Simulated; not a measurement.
A starting guess for ReSe₂:

```xyz
6
Lattice="5.0420 0.0000 0.0000 0.0000 6.1537 0.0000 0.0000 0.0000 3.8415" Properties=species:S:1:pos:R:3 pbc="T T T"
Re     0.0000     0.0000     0.0000
Re     2.5210     3.0768     1.9208
Se     1.0104     2.3304     0.0000
Se     3.5314     0.7464     1.9208
Se     1.5106     5.4072     1.9208
Se     4.0316     3.8233     0.0000
```

### Question
What pressure and largest force component does PBE in a plane-wave PAW code find here?

### Answer
-3.5 GPa and 1.09 eV/Å.

### Question
Cell and atoms are relaxed under the start's symmetry. What changes?

### Answer
The volume shrinks by 3.6 % and the energy changes by -125 meV/atom; space group Pnnm. Structure at the end of this first relaxation, on a coarse k-mesh:
```xyz
6
Lattice="5.4706 0.0000 0.0000 0.0000 6.2012 0.0000 0.0000 0.0000 3.3884" Properties=species:S:1:pos:R:3 pbc="T T T"
Re     0.0000     0.0000     0.0000
Re     2.7353     3.1006     1.6942
Se     1.0886     2.2333     0.0000
Se     3.8238     0.8673     1.6942
Se     1.6467     5.3339     1.6942
Se     4.3820     3.9679     0.0000
```

A made-up cell: these elements were put on the sites of a structure type; neither database checked (COD, Materials Project) lists it. COD files the formula under space group No. 2, so this cell is another polymorph or a model. Whether it is the stable phase at ambient conditions was not checked. Symmetry was held in the PBE relaxation; whether a distortion lowers the energy is not shown. The run is not spin-polarised. Spin–orbit coupling is left out wherever it is not named.

Potentials: the later of the program's two PAW sets.
